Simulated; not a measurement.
Sn:
```xyz
1
Lattice="3.1588 0.0000 0.0000 -1.5794 2.7356 0.0000 0.0000 0.0000 26.0000" Properties=species:S:1:pos:R:3 pbc="T T F"
Sn     0.0000     0.0000    13.0000
```
The layer is periodic in x and y and isolated along z.

Relaxed with PBE.

Tabulate the total density of states from PBE (plane waves, PAW).

States/eV per cell of 1 atom, means over 0.25 eV bins, energy of the bin centre from the Fermi level.

```tsv
E (eV)	total
-7.90	0.34
-7.65	0.34
-7.40	0.35
-7.15	0.35
-6.90	0.35
-6.65	0.35
-6.40	0.36
-6.15	0.37
-5.90	0.38
-5.65	0.41
-5.40	0.48
-5.15	0.54
-4.90	0.34
-4.65	0.25
-4.40	0.19
-4.15	0.07
-3.90	0.00
-3.65	0.03
-3.40	0.27
-3.15	0.30
-2.90	0.32
-2.65	0.34
-2.40	0.37
-2.15	0.64
-1.90	0.82
-1.65	0.69
-1.40	0.66
-1.15	0.68
-0.90	0.68
-0.65	0.69
-0.40	0.71
-0.15	0.80
0.10	0.58
0.35	0.68
0.60	0.82
0.85	0.79
1.10	0.78
1.35	0.88
1.60	1.06
1.85	0.99
2.10	0.73
2.35	0.69
2.60	0.53
2.85	0.36
3.10	0.68
3.35	0.76
3.60	0.87
3.85	0.47
4.10	1.17
```

Space group P6/mmm (flat triangular-type). The layer was typed in or built on a layer type; whether it exists free-standing was not checked. It is flat by the symmetry kept. Symmetry was held in the PBE relaxation; whether a distortion lowers the energy is not shown. Scalar-relativistic: spin–orbit coupling is off unless named, which matters more the heavier the elements.

Potentials: the later of the program's two PAW sets.
